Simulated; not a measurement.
Input file for the unnamed code:

Unnamed-code input:
```yaml
crystal:
  lattice:
    - [5.6651385878, 0.0, 0.0]
    - [0.0, 6.5143971745, 0.0]
    - [0.0, 0.0, 5.2624360597]
  atoms:
    - { symbol: Zn, position: [0.0755212973, 0.6143531227, 0.0108980529] }
    - { symbol: Zn, position: [0.9244787027, 0.3856468773, 0.5108980529] }
    - { symbol: Zn, position: [0.5755212973, 0.8856468773, 0.0108980529] }
    - { symbol: Zn, position: [0.4244787027, 0.1143531227, 0.5108980529] }
    - { symbol: Ga, position: [0.0821568427, 0.1343727737, 0.9943422112] }
    - { symbol: Ga, position: [0.9178431573, 0.8656272263, 0.4943422112] }
    - { symbol: Ga, position: [0.5821568427, 0.3656272263, 0.9943422112] }
    - { symbol: Ga, position: [0.4178431573, 0.6343727737, 0.4943422112] }
    - { symbol: O, position: [0.070568977, 0.1140584934, 0.366755646] }
    - { symbol: O, position: [0.929431023, 0.8859415066, 0.866755646] }
    - { symbol: O, position: [0.570568977, 0.3859415066, 0.366755646] }
    - { symbol: O, position: [0.429431023, 0.6140584934, 0.866755646] }
    - { symbol: N, position: [0.0972706645, 0.6328742312, 0.3880040899] }
    - { symbol: N, position: [0.9027293355, 0.3671257688, 0.8880040899] }
    - { symbol: N, position: [0.5972706645, 0.8671257688, 0.3880040899] }
    - { symbol: N, position: [0.4027293355, 0.1328742312, 0.8880040899] }
kpoints:
  mp_grid: { grid: [5, 5, 5] }
basis: { xc_grid: 2 }
hamiltonian:
  xc: pbe
  pseudopotentials: { paw: { folder: ./paw }, kind: paw }
scf:
  occupations: { method: gaussian, width: 0.01 }
relax:
  f_tol: 0.01
  max_steps: 60
  cell: { stress_tol: 0.015 }
output: { eigenvalues: true }
```

Output (shortened):

```
Relaxation: its limit of steps is 60 (relax.max_steps)
Pseudopotentials: kind: paw
Pseudopotential: Zn, paw, valence charge 12
Pseudopotential: Ga, paw, valence charge 13
Pseudopotential: O, paw, valence charge 6
Pseudopotential: N, paw, valence charge 5
Functional definition: PBE
Crystal: 16 atoms, lattice volume = 194.210 Å³
Basis set: ecut = 420 eV, 3775 PW (Γ), exchange–correlation on 80×90×72 points (8 copies of the dense FFT grid, shifted against one another)
Bands: 88, of which v1, the nominal top of the filled ones, is band 72 counted from 1 (71 counted from 0)
Symmetry: 4 space group operations
Space group: Pna21 (ITA 33), of the structure as read, at distance tolerance 5.8e-5 Å
k-points: 27 of 125 (time reversal used)
Initial density: superposition of atomic densities (chi_scale 0.1, normalization cell, long waves kept (reshape's long-wave potential 0.06 eV rms))
Initial wavefunctions: pseudopotential atomic-orbital guess
Eigensolver: davidson
Functional: x = pbe(κ = 0.804, μ = 0.2195149727645171), c = pbe(β = 0.06672455060314922)
all-band conjugate gradients solve this SCF's bands
SCF 1 converged in 11 iterations: F = -32218.610394 eV  dr2 = 2.00e-8
relax step   1: F+E_penalty+E_count = -32218.61039426 eV  Δ(F+E_penalty+E_count) = +0.000e0 eV  max|allowed force component| = 3.000e-3 eV/Å  Δτ_max = 0.0000 Å  P = -0.016 GPa  Ω = 194.210 Å³  (11 SCF iters, dr2 threshold 1.00e-7 eV, accepted)
density extrapolation: transplant  |δρ|_rms = 6.529e-2 e/Å³  SAD shift = 1.507e-3 e/Å³
Crystal: 16 atoms, lattice volume = 194.200 Å³
Initial density: handed on by an earlier stage of this run
Initial wavefunctions: those handed on with the density
SCF 2 converged in 6 iterations: F = -32218.610422 eV  dr2 = 1.64e-10
relax step   2: F+E_penalty+E_count = -32218.61042230 eV  Δ(F+E_penalty+E_count) = -2.804e-5 eV  max|allowed force component| = 1.085e-3 eV/Å  Δτ_max = 0.0002 Å  P = -0.007 GPa  Ω = 194.200 Å³  energy of the carried Pulay correction = +2.337e-5 eV  (6 SCF …
Crystal: 16 atoms, lattice volume = 194.200 Å³
Initial wavefunctions: pseudopotential atomic-orbital guess (no wavefunctions were taken with the density)
SCF 3 converged in 6 iterations: F = -32218.610392 eV  dr2 = 2.16e-12
relax step   3: F+E_penalty+E_count = -32218.61039187 eV  Δ(F+E_penalty+E_count) = +3.043e-5 eV  max|allowed force component| = 1.080e-3 eV/Å  Δτ_max = 0.0000 Å  P = -0.007 GPa  Ω = 194.200 Å³  stress off target by 8.61e-3 GPa  SCF on the basis re-selected at …
SCF converged after 6 iterations
Stability not checked: this state was not tested for a lower state beside it, because too few of the mixer's solves of this state at the end of the SCF gave a …
Free energy (F): -32218.610392 eV
Harris-Foulkes:  -32218.610392 eV  (|F-HF|=3.64e-12)
Internal energy: -32218.610392 eV  (E = F + TS)
E sigma→0 (E₀):  -32218.610392 eV
Fermi energy:    8.408913 eV
--- Per-component energies (eV) ---
  E_band       = 20.829034
  E_kinetic    = 2214.998365
  E_local      = -14830.409168  (includes V_loc(G=0)·N_el)
  E_nonlocal   = 3285.005760
  E_hartree    = 7023.345964
  E_xc         = -1083.242594
  E_vxc        = -1085.254993  (∫ρ·V_xc dr)
  E_paw        = -16747.914609  (= ΣΔE_a)
  E_vpaw       = -3610.207577  (= ΣTr[D̂ρ^β])
  E_aug_tail   = 0.004797  (compensation charges beyond the density's cutoff)
  E_ewald      = -12080.398907
  E_smearing   =  0.000000  (= −TS)
  E_closure    = 0.000000  (closes the sum)
  Σ components = -32218.610392   (vs F -32218.610392, Δ=0.00e0)
--- Forces (eV/Å), atoms counted from 1 ---
  atom   1  Zn    -0.00039056    -0.00062919     0.00035207
  atom   2  Zn     0.00039056     0.00062919     0.00035207
  atom   3  Zn    -0.00039056     0.00062919     0.00035207
  atom   4  Zn     0.00039056    -0.00062919     0.00035207
  atom   5  Ga    -0.00027784     0.00108050    -0.00102752
  atom   6  Ga     0.00027784    -0.00108050    -0.00102752
  atom   7  Ga    -0.00027784    -0.00108050    -0.00102752
  atom   8  Ga     0.00027784     0.00108050    -0.00102752
  atom   9  O     -0.00082787    -0.00067999    -0.00013492
  atom  10  O      0.00082787     0.00067999    -0.00013492
  atom  11  O     -0.00082787     0.00067999    -0.00013492
  atom  12  O      0.00082787    -0.00067999    -0.00013492
  atom  13  N      0.00002563     0.00049138     0.00080999
  atom  14  N     -0.00002563    -0.00049138     0.00080999
  atom  15  N      0.00002563    -0.00049138     0.00080999
  atom  16  N     -0.00002563     0.00049138     0.00080999
  max |Σ_I F_I| component: 1.48e-6 eV/Å
--- Stress (GPa, compression-positive) ---
       -0.007213       0.000000       0.000000
        0.000000      -0.008606       0.000000
        0.000000       0.000000      -0.004864
  P = ⅓ Tr σ = -0.0069 GPa (-0.069 kbar)
  The stress holds the Pulay correction. Without it, at fixed plane waves, as pw.x and ABINIT print it: P = -0.3648 GPa
  The stress includes an estimate of the error left by incomplete SCF convergence (largest component  0.0000 GPa; it does not cover the PAW one-centre terms).
--- Band table (eV; the first three rows and the last of 27) ---
  k-point 0: bands = ["-10.4293", "-10.1912", "-10.0683", "-9.9217", "-6.7196", "-6.5381", "-6.4892", "-6.3838", "-5.4560", "-5.4555", "-5.4459", "-5.4172", "-5.4070", "-5.3363", "-5.3299", "-5.3266", "-5.2815", "-5.2753", "-5.2742", "-5.2545", "-5.2382", …
  k-point 1: bands = ["-10.3865", "-10.1603", "-10.0930", "-9.9416", "-6.6968", "-6.5203", "-6.5080", "-6.3956", "-5.4527", "-5.4446", "-5.4414", "-5.4168", "-5.4078", "-5.3298", "-5.3276", "-5.3267", "-5.2861", "-5.2832", "-5.2752", "-5.2589", "-5.2410", …
  k-point 2: bands = ["-10.2815", "-10.1685", "-10.0839", "-9.9999", "-6.6363", "-6.5626", "-6.4768", "-6.4293", "-5.4430", "-5.4361", "-5.4157", "-5.4156", "-5.3860", "-5.3259", "-5.3201", "-5.3128", "-5.3010", "-5.2972", "-5.2885", "-5.2611", "-5.2568", …
  k-point 26: bands = ["-10.1879", "-10.1703", "-10.0835", "-10.0687", "-6.5500", "-6.5348", "-6.4844", "-6.4714", "-5.4468", "-5.4333", "-5.4123", "-5.4030", "-5.3418", "-5.3327", "-5.3281", "-5.3217", "-5.3068", "-5.2869", "-5.2667", "-5.2583", "-5.2319", …
  band table: 88 of 88 bands, residual norms ≤ 1.0e-3 eV
--- Relaxed structure (2 steps of the walk, 2 accepted, 1 SCFs on fresh bases) ---
  F+E_penalty+E_count = -32218.61039187 eV   max|allowed force component| = 1.080e-3 eV/Å   (the final SCF, on the basis selected at the relaxed cell)
to start a new deck from the relaxed geometry:
  cell:  # Å, volume = 194.1995 Å³
    - [5.664902069216729, 0.0, 0.0]
    - [0.0, 6.514452291868412, 0.0]
    - [0.0, 0.0, 5.262327181749522]
  atoms:
    - { symbol: Zn, position: [0.07554151220857143, 0.6143399168256146, 0.010900636108003982] }
    - { symbol: Zn, position: [0.9244584877914286, 0.38566008317438527, 0.510900636108004] }
    - { symbol: Zn, position: [0.5755415122085715, 0.8856600831743854, 0.010900636108003982] }
    - { symbol: Zn, position: [0.4244584877914285, 0.11433991682561473, 0.510900636108004] }
    - { symbol: Ga, position: [0.08212984610596677, 0.13440049495322423, 0.9943378364507134] }
    - { symbol: Ga, position: [0.9178701538940333, 0.8655995050467759, 0.49433783645071333] }
    - { symbol: Ga, position: [0.5821298461059667, 0.3655995050467758, 0.9943378364507134] }
    - { symbol: Ga, position: [0.41787015389403326, 0.6344004949532243, 0.49433783645071333] }
    - { symbol: O, position: [0.07052577627943034, 0.11405697712723886, 0.3667538249040853] }
    - { symbol: O, position: [0.9294742237205696, 0.885943022872761, 0.8667538249040854] }
    - { symbol: O, position: [0.5705257762794304, 0.38594302287276117, 0.3667538249040853] }
    - { symbol: O, position: [0.42947422372056976, 0.6140569771272388, 0.8667538249040854] }
    - { symbol: N, position: [0.09729730085666745, 0.6328589107182382, 0.3880077025371974] }
    - { symbol: N, position: [0.9027026991433327, 0.3671410892817618, 0.8880077025371974] }
    - { symbol: N, position: [0.5972973008566675, 0.8671410892817618, 0.3880077025371974] }
    - { symbol: N, position: [0.40270269914333257, 0.13285891071823816, 0.8880077025371974] }
```

Cost: very roughly 5 core-minutes on shared cores.

Space group Pna2_1. The start of the workflow was typed in or built on a structure type; neither database checked (COD, Materials Project) lists it. Its standing as an ambient phase is unchecked. Symmetry was held in the PBE relaxation; whether a distortion lowers the energy is not shown. Spin–orbit coupling is left out wherever it is not named.

Potentials: the earlier of the program's two PAW sets.

The unnamed code is a plane-wave DFT program.
